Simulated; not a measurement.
Ga$_{2}$Se$_{3}$ in space group Cc (No. 9; Pearson symbol mS20) at seven volumes, DFT-PBEsol with PAW potentials, shape and atoms relaxed at each. One row is withheld.

```tsv
V (Å³/atom)	P (GPa)	gap on the k-mesh (eV)
22.142	4.17	1.17
22.872	?	?
23.602	1.11	1.10
24.332	0.00	1.08
25.062	-0.89	1.06
25.792	-1.61	1.04
26.521	-2.19	1.03
```

Q: Fit the shown pressures and predict the withheld one.

A: Third-order Birch–Murnaghan: P = (3/2)B₀(x^(7/2) − x^(5/2))[1 + (3/4)(B′ − 4)(x − 1)] with x = (V₀/V)^(2/3). Least squares on the six rows gives V₀ = 24.334 Å³/atom, B₀ = 33.14 GPa, B′ = 6.13. At V = 22.872, x = 1.0422 and P = 2.48 GPa. The run itself gave 2.47 GPa.

Q: Do the same for the gap.

A: A parabola in y = ln(V/V₀) gives E_g = 1.08 + (-0.8)y + (2)y² eV; at y = -0.0620 the fit, with its coefficients unrounded, gives 1.13 eV. The run gave 1.13 eV.

The first step of the workflow began from a Materials Project structure, measured or hypothetical; the Crystallography Open Database files this formula in space group No. 9, but the cells were not matched. Its standing as an ambient phase is unchecked. Symmetry was held in the PBEsol relaxation; whether a distortion lowers the energy is not shown. Spin–orbit coupling is left out wherever it is not named.

Potentials: the later of the program's two PAW sets.
